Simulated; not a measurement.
VSeO3, settings compared

The input file (plane waves):

```yaml
crystal:
  lattice:
    - [3.840885, 0.0, 0.0]
    - [0.0, 6.338587, 0.0]
    - [-0.673577, 0.0, 5.992765]
  atoms:
    - { symbol: Se, position: [0.56076, 0.25, 0.32661] }
    - { symbol: Se, position: [0.43924, 0.75, 0.67339] }
    - { symbol: V, position: [0.0, 0.0, 0.0] }
    - { symbol: V, position: [0.0, 0.5, 0.0] }
    - { symbol: O, position: [0.2979, 0.0407, 0.2873] }
    - { symbol: O, position: [0.7021, 0.5407, 0.7127] }
    - { symbol: O, position: [0.7021, 0.9593, 0.7127] }
    - { symbol: O, position: [0.2979, 0.4593, 0.2873] }
    - { symbol: O, position: [0.7088, 0.25, 0.0602] }
    - { symbol: O, position: [0.2912, 0.75, 0.9398] }
  symmetry: { tolerance: 0.0003 }
kpoints:
  mp_grid: { grid: [5, 3, 3], shift: [0, 0, 0] }
magnetization:
  spin_polarized: false
scf:
  occupations: { method: cold, width: 0.0641 }
hamiltonian:
  pseudopotentials: { kind: paw }
  xc: r2scan
basis:
  ecutwfc: 500
output:
  forces: true
  stress: true
  eigenvalues: true
```

Run with:

```bash
dft run input.yaml --threads 1 --pin off --max-ram 2560MiB --backend cpu --events-out ev --progress --plain --runs-dir out
```

Origin of the cell: a known structure type with other elements, at an estimated volume, so it need not be a known compound.

Output of this run (shortened):

```
SCF iter   1: F=—  HF=-20194.699619 eV  Δρ=1.98e-2  dr2=3.00e-1  dr2_τ=5.62e-1
SCF iter   2: F=—  HF=-20194.991919 eV  S|Δr|=    0.00e0  Δρ=1.99e-2  dr2=2.59e-1  dr2_τ=1.88e-2  defer=39
SCF iter   3: F=—  HF=-20194.962183 eV  S|Δr|=    0.00e0  Δρ=1.15e-2  dr2=7.16e-2  dr2_τ=6.01e-3  defer=39
SCF iter   4: F=—  HF=-20194.986165 eV  S|Δr|=    0.00e0  Δρ=5.48e-3  dr2=1.37e-2  dr2_τ=1.49e-3  defer=39
SCF iter   5: F=—  HF=-20194.998193 eV  S|Δr|=    0.00e0  Δρ=8.13e-3  dr2=3.50e-2  dr2_τ=2.83e-3  defer=39  recentre
[… 5 lines left out …]
SCF iter  11: F=—  HF=-20195.007225 eV  S|Δr|=    0.00e0  Δρ=4.33e-4  dr2=1.22e-4  dr2_τ=1.08e-5  defer=37
SCF iter  12: F=—  HF=-20195.007198 eV  S|Δr|=    0.00e0  Δρ=2.93e-4  dr2=4.59e-5  dr2_τ=3.95e-6  defer=37
SCF iter  13: F=—  HF=-20195.007200 eV  S|Δr|=    0.00e0  Δρ=9.63e-5  dr2=5.92e-6  dr2_τ=4.74e-7  defer=40
SCF iter  14: F=—  HF=-20195.007200 eV  S|Δr|=    0.00e0  Δρ=4.88e-5  dr2=1.13e-6  dr2_τ=1.23e-7  defer=40
SCF iter  15: F=-20195.007200 eV  HF=-20195.007200 eV  S|Δr|=    0.00e0  Δρ=1.01e-5  dr2=7.56e-8  dr2_τ=1.30e-8
SCF 1 converged in 15 iterations: F = -20195.007200 eV  dr2 = 7.56e-8
SCF converged after 15 iterations
Stability not checked: this state was not tested for a lower state beside it, because cold or Methfessel-Paxton smearing, or corrected tetrahedra, fill the levels in a way that the test cannot read (fill_not_monotonic; […]
Free energy (F): -20195.007200 eV
Harris-Foulkes:  -20195.007200 eV  (|F-HF|=8.20e-9)
Internal energy: -20195.013553 eV  (E = F + TS)
E sigma→0 (E₀):  -20195.009318 eV
Entropy (-TS):   0.006352 eV (0.635 meV/atom)
Fermi energy:    8.583709 eV
--- Per-component energies (eV) ---
  E_band       = -1578.133390
  E_kinetic    = 1961.312690
  E_local      = -11453.604564  (includes V_loc(G=0)·N_el)
  E_nonlocal   = -974.956849
  E_hartree    = 5127.378854
  E_xc         = -881.932566
  E_vxc        = -1205.346313  (∫ρ·V_xc dr)
  E_paw        = -7064.857784  (= ΣΔE_a)
  E_vpaw       = -237.366479  (= ΣTr[D̂ρ^β])
  E_aug_tail   = 0.006143  (compensation charges beyond the density's cutoff)
  E_vtau       = 77.055966  (kinetic-family band-sum trace: ∫τ·v_τ [+ j·A + Jᵃ·Aᵃ] dr)
  E_ewald      = -6904.106730
  E_core_change = -4.252748  (= ΣΔE_core)
  E_smearing   = 0.006352  (= −TS)
  Σ components = -20195.007200   (vs F -20195.007200, Δ=0.00e0)
--- Forces (eV/Å), atoms counted from 1 ---
[… 5 lines left out …]
  atom   6  O      1.172740    -0.750438     0.789512
  atom   7  O      1.172740     0.750438     0.789512
  atom   8  O     -1.172740     0.750438    -0.789512
  atom   9  O      0.357824     0.000000    -0.716745
  atom  10  O     -0.357824    -0.000000     0.716745
  max |Σ_I F_I| component: 1.11e-16 eV/Å
--- Stress (GPa, compression-positive) ---
        7.915566       0.000000      -1.860854
        0.000000      -0.473734       0.000000
       -1.860690      -0.000000       2.420145
  P = ⅓ Tr σ = 3.2873 GPa (32.873 kbar)
```

The same input was run again with these changes:

1. `crystal.symmetry` { tolerance: 0.0003 } → { detect: false }
2. `magnetization` { spin_polarized: false } → { spin_polarized: true } (starts: small); typed moments: Se1 0.2, Se2 0.2, V3 0.2, V4 0.2, O5 0.2, O6 0.2, O7 0.2, O8 0.2, O9 0.2, O10 0.2
3. `accuracy` default → low
4. `basis.ecutrho_ratio` default → 0; `scf.max_iter` default → 75

```
 run            end  SCF iterations  P (GPa)  max force component (eV/Å)  gap on mesh (eV)  moment (μB)  ΔE(σ→0) (meV/atom)
base      converged              15     3.29                       1.554              none            –                   0
   1      converged              16     3.29                       1.554              none            –                0.00
   2      converged              25     7.60                       1.518              none         6.00             -294.54
   3      converged              15     3.29                       1.554              none            –                0.00
   4  input refused               0        –                           –                 –            –                   –
```

Energies are compared only where functional, datasets, charge and starting cell are the same.

Caveats of the base run: no spin polarisation, so a magnetic state may lie lower; the k mesh is coarse if the cell is a metal.

Run 2: one start, so the magnetic state may not be the lowest.

Time of the base run: 17 s on 1 thread of Intel(R) Xeon(R) 6975P-C (Granite Rapids), with other jobs on the host, peak memory 0.8 GiB, from the program's own first density.
